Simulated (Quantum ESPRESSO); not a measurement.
Field gradients of YSF from the PAW reconstruction of the field gradient on a scalar-relativistic PBE ground state (a modified build of Quantum ESPRESSO, JTH datasets). The input of pw.x:

```
&CONTROL
  calculation = 'scf'
  prefix = 'x'
  pseudo_dir = './pseudo'
  outdir = './out'
  tprnfor = .true.
/
&SYSTEM
  ibrav = 0
  nat = 12
  ntyp = 3
  ecutwfc = 45
  ecutrho = 180
  occupations = 'fixed'
  nbnd = 52
/
&ELECTRONS
  conv_thr = 1e-11
/
ATOMIC_SPECIES
Y 88.906 Y.GGA_PBE-JTH.UPF
S 32.060 S.GGA_PBE-JTH.UPF
F 18.998 F.GGA_PBE-JTH.UPF
CELL_PARAMETERS angstrom
    4.031790189346     0.000000000000     0.000000000000
   -2.015895094673     3.491632726703     0.000000000000
    0.000000000000     0.000000000000    16.719820000000
ATOMIC_POSITIONS crystal
Y      0.666667000000     0.333333000000     0.750000000000
Y      0.333333666667     0.666666333333     0.250000000000
Y      0.000000333333    -0.000000333333     0.500000000000
Y      0.000000333333    -0.000000333333     0.000000000000
S      0.666667000000     0.333333000000     0.586130000000
S      0.333333666667     0.666666333333     0.413870000000
S      0.333333666667     0.666666333333     0.086130000000
S      0.666667000000     0.333333000000     0.913870000000
F      0.333333666667     0.666666333333     0.750000000000
F      0.666667000000     0.333333000000     0.250000000000
F      0.000000333333    -0.000000333333     0.750000000000
F      0.000000333333    -0.000000333333     0.250000000000
K_POINTS automatic
6 6 2 0 0 0
```
Geometry: a computed entry of the Materials Project; it was not checked against measured cells. It is YSF in P6₃/mmc; whether this form has been observed was not checked. Stability against distortions was not tested. The run has no spin polarisation.

Vzz is the sum of three terms, each taken along its main axis: the smooth valence density, the ions (nucleus and frozen core) with the augmentation charges of all other spheres, and the all-electron minus smooth density in the atom's own sphere. The split hangs on the datasets.  Cores are frozen. Against all-electron runs on small test molecules, this scheme's |Vzz| missed by −3 % on S, −6 to +4 % (−29 % in KF) on F. Y had no test against all-electron runs.

```csv
site,smooth valence density,ions and other spheres,own sphere,Vzz (a.u.)
"Y1 (atoms 1, 2)",0.331,-0.315,___,___
"Y2 (atoms 3, 4)",0.024,-0.023,___,___
"S (atoms 5, 6, 7, 8)",-0.155,0.155,___,___
"F1 (atoms 9, 10)",0.542,-0.573,___,___
"F2 (atoms 11, 12)",0.531,-0.561,___,___
```

Question: What belongs in the gaps?

Answer: 
- Y1 (atoms 1, 2), own sphere: 0.529
- Y1 (atoms 1, 2), Vzz (a.u.): 0.545
- Y2 (atoms 3, 4), own sphere: 0.221
- Y2 (atoms 3, 4), Vzz (a.u.): 0.221
- S (atoms 5, 6, 7, 8), own sphere: 0.093
- S (atoms 5, 6, 7, 8), Vzz (a.u.): 0.093
- F1 (atoms 9, 10), own sphere: -0.083
- F1 (atoms 9, 10), Vzz (a.u.): -0.114
- F2 (atoms 11, 12), own sphere: -0.077
- F2 (atoms 11, 12), Vzz (a.u.): -0.107
